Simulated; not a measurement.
LuIr2 (cubic Laves (MgCu2 type), Fd-3m) under volume change, PBE in a plane-wave PAW code, scaled uniformly.

```csv
V (Å³/atom),E − E(relaxed) (meV/atom),P (GPa)
16.091,110.5,24.31
16.622,46.2,14.80
17.152,10.9,6.77
17.683,0.0,0.00
18.213,9.7,-5.71
18.744,36.8,-10.52
19.274,78.5,-14.56
```

Question: What does a third-order Birch–Murnaghan fit give for V₀, B₀ and B′?

Answer: V₀ = 17.68 Å³/atom, B₀ = 207 GPa, B′ = 4.7.

The workflow started from an entry of the Crystallography Open Database (COD). Its standing as an ambient phase is unchecked. Symmetry was held in the PBE relaxation; its stability against distortions is not shown here. No spin polarisation was allowed. Spin–orbit coupling is left out wherever it is not named.

Potentials: the later of the program's two PAW sets.
